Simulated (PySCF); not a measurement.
A molecule has these computed properties:

- dipole moment (PBE/def2-TZVP, PySCF; gas phase, geometry B3LYP-D3(BJ)/def2-SVP) = 1.18 D
- highest occupied level (PBE/def2-TZVP, PySCF; gas phase, geometry B3LYP-D3(BJ)/def2-SVP) = -6.65 eV
- mean static polarisability (PBE/def2-TZVP, PySCF; gas phase, geometry B3LYP-D3(BJ)/def2-SVP) = 75.5 bohr³
- mean static polarisability (r2SCAN/def2-TZVP, PySCF; gas phase, geometry B3LYP-D3(BJ)/def2-SVP) = 74.0 bohr³
- orbital gap (PBE/def2-TZVP, PySCF; gas phase, geometry B3LYP-D3(BJ)/def2-SVP) = 4.29 eV
- highest occupied level (r2SCAN/def2-TZVP, PySCF; gas phase, geometry B3LYP-D3(BJ)/def2-SVP) = -6.90 eV
- dipole moment (r2SCAN/def2-TZVP, PySCF; gas phase, geometry B3LYP-D3(BJ)/def2-SVP) = 1.27 D
- orbital gap (r2SCAN/def2-TZVP, PySCF; gas phase, geometry B3LYP-D3(BJ)/def2-SVP) = 4.67 eV

Problem. Identify it.
A. C3HBrClF (SMILES FC=C=C(Cl)Br)
B. C2H6BFN2 (SMILES C/N=C/B(N)F)
C. HBrClFOSi (SMILES O[Si](F)(Cl)Br)
D. CH5ClFNSi (SMILES NC[Si@H](F)Cl)

Solution. A, C3HBrClF (SMILES FC=C=C(Cl)Br). The others differ: C2H6BFN2 (SMILES C/N=C/B(N)F) has orbital gap 3.64 eV (PBE/def2-TZVP, PySCF) and highest occupied level -5.79 eV (PBE/def2-TZVP, PySCF); HBrClFOSi (SMILES O[Si](F)(Cl)Br) has orbital gap 6.36 eV (PBE/def2-TZVP, PySCF) and highest occupied level -7.73 eV (PBE/def2-TZVP, PySCF); CH5ClFNSi (SMILES NC[Si@H](F)Cl) has orbital gap 5.04 eV (PBE/def2-TZVP, PySCF) and highest occupied level -5.67 eV (PBE/def2-TZVP, PySCF).
